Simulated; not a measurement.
Sb2Se3, one structure, two calculations

Cell: a computed structure from the Materials Project (it need not be an observed phase), atoms as given.

Space group Pnma (No. 62); a = 12.3621, b = 4.0016, c = 11.7136 Å.

| site | Wyckoff | site symmetry | x | y | z |
| --- | --- | --- | --- | --- | --- |
| Sb1 | 4c | .m. | 0.1403 | 0.7500 | 0.0381 |
| Sb5 | 4c | .m. | 0.0338 | 0.2500 | 0.3296 |
| Se9 | 4c | .m. | 0.9483 | 0.7500 | 0.1275 |
| Se13 | 4c | .m. | 0.2053 | 0.2500 | 0.1921 |
| Se17 | 4c | .m. | 0.6273 | 0.7500 | 0.0541 |

One atom of each set is listed.

First run. Computed with an electronic-structure code: DFT, PBE, plane waves and PAW, scalar-relativistic, 420 eV cutoff, Γ-centred 3×7×3 k-points, Fermi–Dirac smearing 0.02 eV.

```json
{"site": "Sb1", "V_zz (10²¹ V/m²)": "-16.36", "η": "0.04"}
{"site": "Sb5", "V_zz (10²¹ V/m²)": "-14.12", "η": "0.31"}
{"site": "Se9", "V_zz (10²¹ V/m²)": "17.51", "η": "0.76"}
{"site": "Se13", "V_zz (10²¹ V/m²)": "10.15", "η": "0.57"}
{"site": "Se17", "V_zz (10²¹ V/m²)": "-29.7", "η": "0.28"}
```

Second run. The same atoms and settings, except that the functional is r2SCAN and the cutoff is 500 eV.

Problem. Given the first result, estimate the second.

Solution. 

| site | V_zz | η | change of V_zz |
| --- | --- | --- | --- |
| Sb1 | -18.16 | 0.05 | -1.80 |
| Sb5 | -15.43 | 0.32 | -1.31 |
| Se9 | 18.92 | 0.70 | +1.41 |
| Se13 | 10.56 | 0.60 | +0.41 |
| Se17 | -31.1 | 0.30 | -1.43 |

The largest change of V_zz is on Sb1, from -16.36 to -18.16. In per cent, |V_zz| changes by +9 to +11 on Sb, +4 to +8 on Se (all sites that start above 0.5).

Without spin–orbit coupling (the program notes it for Sb) the gradients can shift by some per cent, and by up to a factor of two, as the program warns. With these PAW files V_zz is typically within 2 to 3 % of all-electron values, but misses above 10 % occur on Sb.
For the first run: The largest force is 0.3 eV/Å, so the atoms aren't at the calculated equilibrium and relaxing them would move these values.

Cost: of two timed runs behind this (inputs of 20 atoms), the shorter needed 97 s of wall time and the longer 2.8 min, on 2 threads of Arm Neoverse V2. Launch command: `dft run input.yaml --threads 2 --pin off --max-ram 5120MiB --backend cpu --events-out ev --progress --plain --runs-dir out`. The hosts were shared, and the program was a development build.
